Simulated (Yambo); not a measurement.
Yambo run on SiO2 (space group I-4, No. 82). The wavefunctions are PBEsol (pw.x of Quantum ESPRESSO, ONCV potentials, without SOC) ones on a 2×2×2 mesh (32 occupied bands); a = 6.664 Å, b = 6.664 Å, c = 6.664 Å, α = 98.10°, β = 98.10°, γ = 135.90°.

Yambo input:

```
rim_cut
gw0
dyson
el_el_corr
HF_and_locXC
ppa
em1d
RandQpts= 1000000
RandGvec= 1 Ry
EXXRLvcs= 84 Ry
VXCRLvcs= 336 Ry
Chimod= "HARTREE"
% BndsRnXp
 1 | 274 |
%
NGsBlkXp= 7 Ry
% LongDrXp
 1.0 | 1.0 | 1.0 |
%
PPAPntXp= 27.2114 eV
% GbndRnge
 1 | 104 |
%
GTermKind= "none"
DysSolver= "n"
ExtendOut
% QPkrange
 1 | 1 | 32 | 33 |
%
```

k points by index: 1 = Γ.

Resulting energies as the program prints them:

```
#    K-point    Band    Eo [eV]    E [eV]    E-Eo [eV]    Vxc [eV]    Vnlxc [eV]    Sc|Eo [eV]    Sc|E [eV]    dSc/dw|Eo [eV]    Re(Z)    Im(Z)
#
    1    32    0.000000    -1.277204    -1.277204    -19.68816    -25.63386    4.406530    4.668499    -5.580895    0.829810    -0.984176E-3
    1    33    5.871751    7.207536    1.335784    -9.128739    -5.140415    -2.485621    -2.652540    -3.400142    0.888926    -0.699974E-3
```
(The two width columns are left out.) Convergence of these settings isn't established.

Geometry of the Materials Project entry, not relaxed at this level.

This is not the ordinary phase of the substance; no match was found in the copy of COD used, and its stability was not checked.
